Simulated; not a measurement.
Nb3Au (A15, Cr3Si type)

```
CELL_PARAMETERS angstrom
      5.21613     0.00000     0.00000
      0.00000     5.21613     0.00000
      0.00000     0.00000     5.21613
ATOMIC_POSITIONS crystal
  Nb 0.50000 0.25000 0.00000
  Nb 0.50000 0.75000 0.00000
  Nb 0.25000 0.00000 0.50000
  Nb 0.75000 0.00000 0.50000
  Nb 0.00000 0.50000 0.25000
  Nb 0.00000 0.50000 0.75000
  Au 0.50000 0.50000 0.50000
  Au 0.00000 0.00000 0.00000
```

The slice is a {210} plane (indices of the conventional cell) through the point (0.750, 0.000, 0.500) (fractional), spanned by u = [100] and v = [021] in vectors of this cell: u (5.22 Å) and v (11.66 Å, at 90° to u). It covers one period; positions are fractions (u, v).

These are r2SCAN (plane waves to 500 eV, PAW, scalar-relativistic) values and carry that method's errors. k mesh 9×9×9. These are valence fields of a PAW run, semicore shells included where kept as valence: close to a nucleus they are smooth pseudo fields. Nb3Au is run without spin polarisation. Nb3Au was relaxed with its symmetry unable to fall. Spin-orbit coupling is left out, though Au is heavy.

Task: Sketch the valence electron density on this plane as a map.

Result: 
```
v \ u  0.00  0.15  0.31  0.46  0.62  0.77  0.92
-----  ----  ----  ----  ----  ----  ----  ----
0.96    0.7   0.0  -0.3   0.7   0.3  -0.4   0.6
0.86   -0.7  -0.6  -0.6  -0.7  -0.6  -0.5  -0.7
0.75   -0.6   0.6   0.7  -0.4  -0.6  -0.5  -0.6
0.64   -0.7  -0.6  -0.6  -0.7  -0.3   0.2  -0.5
0.54   -0.5   0.7   0.9  -0.3  -0.5   0.0  -0.6
0.43   -0.6   0.0   0.2  -0.5  -0.2   0.4  -0.4
0.32   -0.7  -0.2   0.0  -0.7  -0.6  -0.4  -0.7
0.21   -0.6   0.5   0.6  -0.5  -0.5  -0.3  -0.6
0.11   -0.6  -0.7  -0.7  -0.6  -0.6  -0.6  -0.6
0.00    0.6   0.2  -0.1   0.7   0.5  -0.3   0.7
```

Values: log₁₀ of the valence density in e/Å³. The scale is logarithmic, as a density can span decades between atoms and voids.
